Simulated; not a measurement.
# Data sheet: ScCuS$_{2}$ (DFT)

ScCuS$_{2}$:
```yaml
crystal:
  lattice:
    - [3.75378, 0.00000, 0.00000]
    - [-1.87689, 3.25087, 0.00000]
    - [0.00000, 0.00000, 6.01736]
  atoms:
    - { symbol: S, position: [0.33333, 0.66667, 0.77899] }
    - { symbol: S, position: [0.66667, 0.33333, 0.26107] }
    - { symbol: Cu, position: [0.33333, 0.66667, 0.40017] }
    - { symbol: Sc, position: [0.00000, 0.00000, 0.00257] }
```

Space group P3m1 (No. 156); conventional cell a = b = 3.754 Å, c = 6.017 Å, α = β = 90.00°, γ = 120.00°.

Method: the unnamed program at the PBE level (PAW). The cell and atoms are relaxed at this level. Other levels are named where they apply.

Cell and energy:

* **Volume per atom**: 18.36 Å³
* **Density**: 3.90 g/cm³
* **Formation energy from the elements (no fitted shifts)**: -125 kJ/mol-atom

Electronic structure:

- Band gap: 0.88 eV (indirect)
- Valence-band maximum: at Γ
- Conduction-band minimum: at L (3 equivalent valleys)
- Smallest direct gap on the standard path: 1.50 eV
- Electron effective mass: 0.51, 0.60, 3.7 mₑ (principal values)
- Hole effective mass, band 1 of 2 at the edge: 0.56 along x, 0.96 along z (mₑ)
- Hole effective mass, band 2 of 2 at the edge: 0.30 along x, 0.96 along z (mₑ)

Mechanics:

- Bulk modulus (Birch–Murnaghan fit) = 84.5 GPa
- Pressure derivative B′ = 4.6

The workflow started from an entry of the Crystallography Open Database (COD). Its standing as an ambient phase is unchecked. The cell was relaxed with PBE under the symmetry of its start; its stability against distortions is not shown here. The run is not spin-polarised. The references are the lowest solids computed at this level, not always the standard phases.

Potentials: the later of the program's two PAW sets.
